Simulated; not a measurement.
## Property card for GaN

GaN:
```cif
data_GaN
_chemical_formula_sum 'Ga1 N1'
_space_group_name_H-M_alt 'P 1'
_space_group_IT_number 1
_cell_length_a 2.70255
_cell_length_b 2.70255
_cell_length_c 2.70255
_cell_angle_alpha 90.000
_cell_angle_beta 90.000
_cell_angle_gamma 90.000
loop_
_space_group_symop_operation_xyz
  'x, y, z'
loop_
_atom_site_label
_atom_site_type_symbol
_atom_site_fract_x
_atom_site_fract_y
_atom_site_fract_z
_atom_site_occupancy
Ga1 Ga 0.00000 0.00000 0.00000 1
N1 N 0.50000 0.50000 0.50000 1
```

Space group Pm-3m (No. 221), CsCl type; conventional cell a = b = c = 2.703 Å, α = β = γ = 90.00°.

Method: plane-wave PAW PBEsol. Structure relaxed to zero pressure with the same functional. Other levels are named where they apply.

### Cell and energy

Volume per atom: 9.87 Å³
Density: 7.04 g/cm³
Formation energy from the elements (no fitted shifts): 1.02 eV/atom

### Electronic structure

- Electronic character = metallic (no gap)
- Density of states at the Fermi level = 0.60 states/eV per atom (mean over ±0.08 eV)
- Gap with spin–orbit coupling = none (metallic)

### Mechanics

- Bulk modulus (Birch–Murnaghan fit): 169 GPa
- Pressure derivative B′: 4.6
- Elastic constants (relaxed ions, GPa): C11 = 303, C12 = 101, C44 = -74.1
- Mechanical stability: unstable (C has a negative eigenvalue)

### Phonons

- Zone-centre stability = unstable, softest mode 258i cm⁻¹

The cell is a constructed one: a structure type filled with these elements; neither database checked (COD, Materials Project) lists it. It is not the phase usual at ambient conditions (space group No. 186, 216). The cell was relaxed with PBEsol under the symmetry of its start. As this level gives no gap, shear constants depend on the k-mesh and smearing (Fermi–Dirac, 0.1 eV here). As this level gives no gap, phonon frequencies hold no LO–TO term and depend on the k-mesh and smearing (Fermi–Dirac, 0.1 eV here). The references are the lowest solids computed at this level, not always the standard phases (solids in place of the gases). Spin–orbit coupling is left out wherever it is not named.

Potentials: the earlier of the program's two PAW sets. The files were generated under PBE; for other functionals the program regenerates the frozen cores, and for LDA and PBEsol the local potential too.
